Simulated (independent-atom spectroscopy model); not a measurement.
X-ray reflectivity of AlAs / Al₂O₃

Calculated: specular X-ray reflectivity by Parratt recursion with Névot-Croce roughness and Henke factors; no beam divergence or background; θ is the grazing angle of incidence, not 2θ. Photon energy 8047.8 eV; layers from the top.

| layer | density (g/cm³) | thickness (nm) | roughness of its top (nm) |
| --- | --- | --- | --- |
| AlAs | 3.61 | 2.39 | 0.8 |
| Al₂O₃ | 3.95 | substrate | 0.8 |

| θ (°) | log₁₀ R |
| --- | --- |
| 0.1 | -0.01 |
| 0.15 | -0.01 |
| 0.2 | -0.02 |
| 0.25 | -0.03 |
| 0.3 | -0.56 |
| 0.35 | -1.24 |
| 0.4 | -1.66 |
| 0.45 | -2.00 |
| 0.5 | -2.29 |
| 0.55 | -2.56 |
| 0.6 | -2.81 |
| 0.65 | -3.04 |
| 0.7 | -3.26 |
| 0.75 | -3.46 |
| 0.8 | -3.65 |
| 0.85 | -3.83 |
| 0.9 | -4.00 |
| 0.95 | -4.15 |
| 1 | -4.28 |
| 1.05 | -4.41 |
| 1.1 | -4.53 |
| 1.15 | -4.64 |
| 1.2 | -4.74 |
| 1.25 | -4.85 |
| 1.3 | -4.95 |
| 1.35 | -5.06 |
| 1.4 | -5.16 |
| 1.45 | -5.28 |
| 1.5 | -5.39 |
| 1.55 | -5.51 |
| 1.6 | -5.64 |
| 1.65 | -5.76 |
| 1.7 | -5.90 |
| 1.75 | -6.04 |
| 1.8 | -6.18 |
| 1.85 | -6.33 |
| 1.9 | -6.49 |
| 1.95 | -6.65 |
| 2 | -6.82 |
| 2.05 | -6.99 |

The reflectivity stays below one half from 0.3° on. Away from its ends the grid shows no minima deeper than 0.02 in log₁₀ R, and log₁₀ R is -7.0 at 2.05°.
